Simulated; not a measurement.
SrMnGe in space group P4/nmm (No. 129; Mn on 2a, Sr on 2c, Ge on 2c), r²SCAN (plane waves, PAW), all energies at zero smearing, with the estimated change up to a 700 eV cutoff added, with one set of potentials and settings (totals compare only within such a set). Cell of 6 atoms (2 Mn, 2 Sr, 2 Ge): -23526.942 eV.

```tsv
element	reference phase	E (eV/atom)
Mn	Cmcm, 4 atoms in the cell, spin-polarised	-3904.0010
Sr	P6_3/mmc, 2 atoms in the cell	-3555.1144
Ge	Fd-3m, 2 atoms in the cell	-4302.9041
```

Formation energy per atom, worked out: (-23526.942 − 2×(-3904.0010) − 2×(-3555.1144) − 2×(-4302.9041))/6 = -0.484 eV/atom (-47 kJ per mol of atoms), at 0 K, without zero-point energy or fitted corrections.

The workflow started from an entry of the Crystallography Open Database (COD). Whether it is the stable phase at ambient conditions was not checked. The r²SCAN relaxation kept the symmetry of its start; whether a distortion lowers the energy is not shown. The final state is ferromagnetic, the only order run, not a proven ground state. The program gave a warning on the electronic state, which may not be the lowest. The references are the lowest solids computed at this level, not always the standard phases. The manganese reference at this level is an antiferromagnetic Cmcm phase, not α-Mn (plain r²SCAN puts it about 0.13 eV/atom below the α-Mn state found).

Potentials: the later of the program's two PAW sets.
